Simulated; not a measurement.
MoTe2:
```xyz
12
Lattice="3.4720 0.0000 0.0000 0.0000 6.3279 0.0000 0.0000 0.0000 49.0000" Properties=species:S:1:pos:R:3 pbc="T T F"
Te     0.0000     5.9701    19.4056
Te     1.7360     2.8612    18.8306
Mo     0.0000     3.5002    20.7864
Te     1.7360     5.0692    22.3483
Te     0.0000     1.8449    22.9317
Mo     1.7360     1.2117    20.9744
Te     1.7360     1.2587    26.6517
Te     0.0000     4.4830    26.0683
Mo     1.7360     5.1162    28.0256
Te     0.0000     0.3578    29.5944
Te     1.7360     3.4667    30.1694
Mo     0.0000     2.8277    28.2136
```
The layer is periodic in x and y and isolated along z.

Relaxed with r²SCAN+D4. Special points in fractions of this cell's reciprocal vectors: Γ (0.000, 0.000, 0.000); X (0.500, 0.000, 0.000); S (0.500, 0.500, 0.000); Y (0.000, 0.500, 0.000).

Problem. List the band energies nearest the Fermi level at these points for the unnamed program at the r²SCAN+D4 level (PAW).

Solution. In eV from the Fermi level; about four levels below and three above (degenerate sets whole), none deeper than 8.9 eV; points with the same levels are listed once.

```tsv
k	below	above
Γ	-0.74 -0.72 -0.46 -0.24	0.05 0.11 0.67
X	-1.60 -1.60 -1.58 -1.56	1.17 1.27 1.28
S	-1.12 -1.01 -1.01 -0.97	1.17 1.18 1.22
Y	-0.91 -0.81 -0.79 -0.76	0.15 0.23 0.99
```

Space group P2/m (bilayer, started shifted by a/2). The layer was typed in or built on a layer type; whether it exists free-standing was not checked. The cell was relaxed with r²SCAN+D4 under the symmetry of its start; its stability against distortions is not shown here. No spin polarisation was allowed. Spin–orbit coupling is left out wherever it is not named.

Potentials: the later of the program's two PAW sets.
